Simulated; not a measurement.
## Phonons of Cm2SeO2 (La2O2Te-type structure)

The computed numbers are results of PBEsol, scalar-relativistic (collinear spin) in a plane-wave PAW code at 420 eV, Gaussian smearing of 0.05 eV. The datasets are the program's generated set soft_2.

```
Cm O Se
1.0
    -1.92214    1.92214    6.11535
     1.92214   -1.92214    6.11535
     1.92214    1.92214   -6.11535
Cm O Se
2 2 1
Cartesian
  0.0000 0.0000 4.2824
  0.0000 0.0000 7.9483
  0.0000 1.9221 3.0577
  1.9221 0.0000 3.0577
  0.0000 0.0000 0.0000
```

The start was a prototype's sites filled with these elements, not a measured cell.

Moments typed, the run going on from the state of an earlier one (μB, in the order of the atoms): 6.83, 6.83, 0.0, 0.0, 0.0.

The spin moment ends at 14.00 μB for each cell as shown.

Force constants come from finite displacements in a 2×2×2 supercell (the unit cell's 8×8×8 k-mesh, folded to it); the long-range dipole term is included. Masses typed (u): Cm 247.0. Points in reciprocal vectors of this cell: Γ = (0.000, 0.000, 0.000), X = (0.000, 0.000, 0.500), P = (0.250, 0.250, 0.250), N = (0.000, 0.500, 0.000), M = (0.500, 0.500, -0.500), S = (0.275, 0.725, -0.275), S0 = (-0.275, 0.275, 0.275), R = (-0.049, 0.049, 0.500), G = (0.500, 0.500, -0.049).

Frequencies at the named points (cm⁻¹, imaginary ones negative):
| point | ω (cm⁻¹) |
| --- | --- |
| Γ | 0 0 0 70 85 85 108 108 159 337 362 456 458 494 494 |
| X | 79 85 92 111 112 112 115 154 155 315 315 321 322 558 566 |
| P | 82 82 95 103 114 114 116 154 154 313 317 322 322 561 563 |
| N | 53 71 72 72 73 109 120 144 153 369 375 428 430 483 491 |
| M | 19 19 69 69 73 86 86 120 162 340 340 360 493 493 548 |
| S | 54 66 67 76 77 109 119 143 154 364 384 416 441 478 492 |
| S0 | 54 66 67 76 77 109 119 143 154 364 384 416 441 478 492 |
| R | 77 84 92 111 111 111 116 152 154 311 321 325 328 555 565 |
| G | 77 84 92 111 111 111 116 152 154 311 321 325 328 555 565 |

Question: Is the structure dynamically stable along this path, and where does the spectrum end?

Answer: Yes: no branch is imaginary beyond numerical noise. The highest frequency is 566 cm⁻¹, at X. Points that don't fit the supercell are interpolated. At Γ the polar modes depend on the direction of approach; the table gives the limit along the path's first leg. The lowest branch at M is only 19 cm⁻¹, so the structure is close to an instability there.

Question: What does the harmonic approximation give for the vibrational free energy, entropy and heat capacity?

Answer: Zero-point energy 42.2 meV/atom.
```json
{"T (K)": "100", "F_vib (meV/atom)": "36.8", "S (J/K per mole of atoms)": "12.6", "C_V (J/K per mole of atoms)": "13.7"}
{"T (K)": "200", "F_vib (meV/atom)": "17.5", "S (J/K per mole of atoms)": "24.0", "C_V (J/K per mole of atoms)": "19.2"}
{"T (K)": "300", "F_vib (meV/atom)": "-11.8", "S (J/K per mole of atoms)": "32.3", "C_V (J/K per mole of atoms)": "21.8"}
{"T (K)": "400", "F_vib (meV/atom)": "-48.8", "S (J/K per mole of atoms)": "38.8", "C_V (J/K per mole of atoms)": "23.0"}
{"T (K)": "500", "F_vib (meV/atom)": "-91.8", "S (J/K per mole of atoms)": "44.0", "C_V (J/K per mole of atoms)": "23.7"}
{"T (K)": "600", "F_vib (meV/atom)": "-139.7", "S (J/K per mole of atoms)": "48.4", "C_V (J/K per mole of atoms)": "24.0"}
{"T (K)": "700", "F_vib (meV/atom)": "-191.8", "S (J/K per mole of atoms)": "52.1", "C_V (J/K per mole of atoms)": "24.3"}
{"T (K)": "800", "F_vib (meV/atom)": "-247.5", "S (J/K per mole of atoms)": "55.3", "C_V (J/K per mole of atoms)": "24.4"}
{"T (K)": "900", "F_vib (meV/atom)": "-306.4", "S (J/K per mole of atoms)": "58.2", "C_V (J/K per mole of atoms)": "24.5"}
{"T (K)": "1000", "F_vib (meV/atom)": "-368.1", "S (J/K per mole of atoms)": "60.8", "C_V (J/K per mole of atoms)": "24.6"}
```

The highest mode, 566 cm⁻¹, is worth 810 K. At 300 K the heat capacity has reached 87 % of the classical limit 3R = 24.9 J/K per mole of atoms, since the stiffer modes are still partly frozen out.

It ran for 25 min on 4 threads of AMD EPYC 9R45 96-Core Processor (Zen 5), on a shared host, peak memory 8.1 GiB.

These numbers lack spin–orbit coupling. The program warned that the mesh may be too coarse for the response to a field. The program found that the saved state from which it went on wasn't the lowest. Site moments are of spin, integrated over atomic spheres. Only parallel moments were tried, so the real magnetic order may be another.
